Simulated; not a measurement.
Data:

Starting cell, SiO$_{2}$ in the seifertite structure (space group Pbcn):

```yaml
crystal:
  lattice:
    - [4.08149, 0.00000, 0.00000]
    - [0.00000, 5.04073, 0.00000]
    - [0.00000, 0.00000, 4.49591]
  atoms:
    - { symbol: Si, position: [0.00000, 0.65209, 0.25000] }
    - { symbol: Si, position: [0.50000, 0.84791, 0.75000] }
    - { symbol: Si, position: [0.50000, 0.15209, 0.25000] }
    - { symbol: Si, position: [0.00000, 0.34791, 0.75000] }
    - { symbol: O, position: [0.76842, 0.38285, 0.08016] }
    - { symbol: O, position: [0.73158, 0.11715, 0.58016] }
    - { symbol: O, position: [0.73158, 0.88285, 0.08016] }
    - { symbol: O, position: [0.76842, 0.61715, 0.58016] }
    - { symbol: O, position: [0.23158, 0.61715, 0.91984] }
    - { symbol: O, position: [0.26842, 0.88285, 0.41984] }
    - { symbol: O, position: [0.26842, 0.11715, 0.91984] }
    - { symbol: O, position: [0.23158, 0.38285, 0.41984] }
```

The atoms are displaced by Q × the pattern below (from a DFPT mode at Γ, largest move 1; Q in Å), at fixed cell.

| atom | x | y | z |
|---|---|---|---|
| Si1 | 0.060 | 0.000 | 0.163 |
| Si2 | 0.060 | 0.000 | -0.163 |
| Si3 | -0.060 | 0.000 | 0.163 |
| Si4 | -0.060 | 0.000 | -0.163 |
| O5 | 0.521 | 0.664 | 0.536 |
| O6 | 0.521 | 0.664 | -0.536 |
| O7 | -0.521 | 0.664 | 0.536 |
| O8 | -0.521 | 0.664 | -0.536 |
| O9 | -0.521 | -0.664 | -0.536 |
| O10 | -0.521 | -0.664 | 0.536 |
| O11 | 0.521 | -0.664 | -0.536 |
| O12 | 0.521 | -0.664 | 0.536 |

Computed with PBEsol (plane waves to 420 eV, PAW, scalar-relativistic). k mesh 7×5×6 (Γ-centred), Fermi-Dirac smearing 0.05 eV. Energies are smeared free energies. Seifertite is a high-pressure phase of SiO2; here its cell was relaxed at zero pressure. SiO2 was relaxed with its symmetry unable to fall. The relaxation of SiO2 began in Pca2_1 and ended in this group. The zero of ΔE is the undisplaced structure.

The scan covers Q from -0.100 to 0.100 Å in 13 points.

Is the energy the same for equal positive and negative displacements?

Even: the same for both signs.

Which space group does the distorted structure have?

P2_1/c (No. 14), lowered from Pbcn.

What is the energy change at Q = 0.100 Å?

861 meV/cell.

What harmonic wavenumber does the curvature at Q = 0 give?

596 cm⁻¹.

(A displaced cell: forces are minus the slopes of the energy, force constants its curvatures, and phonons follow from these.)
